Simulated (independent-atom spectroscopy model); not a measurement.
CuO: ion backscattering

Material: CuO, density 5.938 g/cm³ (from a DFT-relaxed cell). Simulated ion backscattering from a thin film (Rutherford cross sections with L'Ecuyer screening, mean atomic weights, no energy loss or resonances); ideal resolution, and atoms about as light as the ion give no peak.

Input settings:

```yaml
task: "rbs"
elements: ["Cu", "O"]
counts: [1, 1]
density: 5.938   # g/cm^3
ion: "Li"
ion_energy: 2.0   # MeV
scattering_angle: 150   # deg
```

Conditions: 2 MeV ⁷Li ions, scattering angle 150°.

```
energy (keV)  assignment  relative intensity  kinematic factor  cross section (b/sr)
         343           O                 5.4            0.1716                 0.147
        1322          Cu               100.0            0.6611                  2.74
```
